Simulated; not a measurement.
IrRh:
```
CELL_PARAMETERS angstrom
      1.34568     0.77693     4.38967
     -1.34568     0.77693     4.38967
      0.00000    -1.55386     4.38967
ATOMIC_POSITIONS crystal
  Ir 0.00000 0.00000 0.00000
  Rh 0.50000 0.50000 0.50000
```

Relaxed with PBEsol. Special points in fractions of this cell's reciprocal vectors: Γ (0.000, 0.000, 0.000); T (0.500, 0.500, 0.500); H2 (0.812, 0.188, 0.500); H0 (0.500, -0.188, 0.188); L (0.500, 0.000, 0.000); S0 (0.344, -0.344, 0.000); S2 (0.656, 0.000, 0.344); F (0.500, 0.000, 0.500).

**Question.** List the band energies nearest the Fermi level at these points for PBEsol with spin–orbit coupling in a plane-wave PAW code.

**Answer.** In eV from the Fermi level; about four levels below and three above (degenerate sets whole), none deeper than 8.9 eV; … stands for higher levels left out; points with the same levels are listed once.

```
k                     below                above
--  -----------------------  -------------------
Γ   -1.05 -1.05 -0.21 -0.21  0.60 0.60 1.03 1.03
T   -0.93 -0.93 -0.37 -0.37        13.79 13.79 …
H2  -1.63 -1.63 -1.58 -1.58  0.24 0.24 0.66 0.66
L   -1.85 -1.85 -1.65 -1.65  0.52 0.52 1.35 1.35
S0  -1.79 -1.79 -1.31 -1.31  0.06 0.06 0.60 0.60
F   -3.38 -3.38 -0.30 -0.30  0.41 0.41 0.55 0.55
```

Space group R-3m. The workflow started from a Materials Project entry (that database holds measured and hypothetical structures alike); the Crystallography Open Database copy checked does not list it. With Ir and Rh taken as one species the cell has the higher symmetry Fm-3m, so it may be an ordered model of a mixed-site phase. Its standing as an ambient phase is unchecked. The cell was relaxed with PBEsol under the symmetry of its start; of distortions, only those at the zone centre were tested. The run is not spin-polarised.

Potentials: the later of the program's two PAW sets.
